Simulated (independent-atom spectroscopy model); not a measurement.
**Photoelectron survey of BH₆N**

Material: BH₆N, density 0.879 g/cm³ (from a DFT-relaxed cell). Simulated without chemical shifts from Dirac-Slater cross sections, dipole angular factors and TPP-2M paths; analyser transmission is flat. The TPP-2M gap parameter is set to 0, which shortens the paths if the solid is an insulator. Listed are full shells bound by more than 14 eV, with kinetic energy above 150 eV and area above 1 % of the strongest (a doublet is listed only if both partners pass the cuts on binding and kinetic energy, and then whole if its stronger partner passes 1 %); Auger lines and the 2s levels of N, O and F are left out, and shallow levels are bands in real solids.

Conditions: photon energy 1253.6 eV, 45° between source and analyser.

| binding energy (eV) | assignment | relative intensity |
| --- | --- | --- |
| 188.0 | B 1s | 32.7 |
| 401.6 | N 1s | 100.0 |

No peak is listed for H: its lines are not excited, lie outside the range or fall under the cut.
